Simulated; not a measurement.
**Data sheet: YTiGe (DFT)**

YTiGe:
```
YTiGe
1.0
    4.06109     0.00000     0.00000
    0.00000     4.06109     0.00000
    0.00000     0.00000     7.68505
Y Ge Ti
2 2 2
Direct
  0.50000   0.00000   0.65757
  0.00000   0.50000   0.34243
  0.50000   0.00000   0.24347
  0.00000   0.50000   0.75653
  0.00000   0.00000   0.00000
  0.50000   0.50000   0.00000
```

Space group P4/nmm (No. 129); conventional cell a = b = 4.061 Å, c = 7.685 Å, α = β = γ = 90.00°.

Method: PBE (plane waves, PAW). Geometry: relaxed at this level of theory. Other levels are named where they apply.

**Cell and energy**

```json
{
  "volume_per_atom": "21.12 Å³",
  "density": "5.49 g/cm³",
  "Formation energy from the elements (no fitted shifts)": "-0.71 eV/atom"
}
```

**Electronic structure**

```json
{
 "electronic_character": "metallic (no gap)",
 "Density of states at the Fermi level": "0.84 states/eV per atom (mean over ±0.08 eV)"
}
```

**Mechanics**

```json
{
 "Bulk modulus (Birch–Murnaghan fit)": "86.1 GPa",
 "Pressure derivative B′": "4.6"
}
```

The workflow started from an entry of the Crystallography Open Database (COD), which files this formula under 2 space groups. Whether it is the stable phase at ambient conditions was not checked. The cell was relaxed with PBE under the symmetry of its start; its stability against distortions is not shown here. The run is not spin-polarised. The references are the lowest solids computed at this level, not always the standard phases. Spin–orbit coupling is left out wherever it is not named.

Potentials: the later of the program's two PAW sets.
